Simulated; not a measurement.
Values for one crystal, relaxed and computed with an electronic-structure code at the PBEsol level (PAW); other levels are named.

- Volume per atom: 12.52 Å³
- Band gap: 1.82 eV (indirect)
- HSE06 gap on the PBEsol cell: 3.26 eV
- Pressure derivative B′: 4.5
- Debye temperature from the elastic constants: 617 K
- Electron effective mass with spin–orbit coupling, band 1 of 2 at the edge: 1.1 along [100], 0.75 along [110], 0.62 along [111] (mₑ)
- Conduction-band minimum: at Γ

Question: Which of these materials gives this?
(A) B2O3, P3_121 (B on 6c, O on 6c, O on 3a)
(B) BaTiO3, cubic perovskite
(C) SiO2, Pbcn (Si on 4c, O on 8d)
(D) ZrO2, P2_1/c (Zr on 4e, O on 4e, O on 4e)

Answer: B, BaTiO3, cubic perovskite

Space group Pm-3m (cubic perovskite). This is a known high-temperature phase of the composition, computed here at zero pressure and temperature. Symmetry was held in the PBEsol relaxation; whether a distortion lowers the energy is not shown. No spin polarisation was allowed. Spin–orbit coupling is left out wherever it is not named.

Potentials: the earlier of the program's two PAW sets. The files were generated under PBE; for other functionals the program regenerates the frozen cores, and for LDA and PBEsol the local potential too.
